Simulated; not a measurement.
Values for one crystal, relaxed and computed with r²SCAN in a plane-wave PAW code; other levels are named.

- Volume per atom: 35.54 Å³
- Band gap: 1.82 eV (direct)
- Mechanical stability: stable (all eigenvalues of C positive)
- Valence-band maximum: at Γ
- Highest zone-centre frequency (without LO–TO term): 96 cm⁻¹
- Young's modulus: 14.2 GPa
- Hole effective mass, band 3 of 3 at the edge: 0.26 along [100], 0.21 along [110], 0.20 along [111] (mₑ)

**Question.** Pick the material that matches.
A) HfS2, CdI2 type
B) MgTe, zinc blende
C) AgI, zinc blende
D) CuCl, zinc blende

**Answer.** C, AgI, zinc blende

Space group F-43m (zinc blende). The r²SCAN relaxation kept the symmetry of its start. The run is not spin-polarised. Scalar-relativistic: spin–orbit coupling is off unless named, which matters more the heavier the elements.

Potentials: the earlier of the program's two PAW sets.
